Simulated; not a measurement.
CsCl:
```
CELL_PARAMETERS angstrom
      0.00000     3.50312     3.50312
      3.50312     0.00000     3.50312
      3.50312     3.50312     0.00000
ATOMIC_POSITIONS crystal
  Cs 0.00000 0.00000 0.00000
  Cl 0.50000 0.50000 0.50000
```

Relaxed with r²SCAN. Special points in fractions of this cell's reciprocal vectors: Γ (0.000, 0.000, 0.000); X (0.500, 0.000, 0.500); U (0.625, 0.250, 0.625); K (0.375, 0.375, 0.750); L (0.500, 0.500, 0.500); W (0.500, 0.250, 0.750).

Problem. List the band energies nearest the valence-band maximum at these points for r²SCAN in a plane-wave PAW code.

Solution. In eV from the valence-band maximum; about four levels below and three above (degenerate sets whole), none deeper than 8.9 eV; points with the same levels are listed once.

```tsv
k	below	above
Γ	-5.76 -5.76 -5.76 -0.02 -0.02 -0.02	5.48 7.58 7.58 7.58
X	-5.93 -5.93 -0.01 0.00 0.00	5.92 8.11 9.57
U	-5.87 -0.25 -0.17 -0.02	6.63 8.37 8.82
L	-5.77 -5.77 -0.62 -0.36 -0.36	7.42 8.20 9.36 9.36
W	-5.79 -0.39 -0.02 -0.02	7.30 7.30 8.81
```

Space group Fm-3m (rock salt). The first step of the workflow began from a Materials Project structure, measured or hypothetical; the Crystallography Open Database files this formula in space group No. 225, but the cells were not matched. It is not the phase usual at ambient conditions (space group No. 221). The r²SCAN relaxation kept the symmetry of its start; whether a distortion lowers the energy is not shown. Scalar-relativistic: spin–orbit coupling is off unless named, which matters more the heavier the elements.

Potentials: the earlier of the program's two PAW sets.
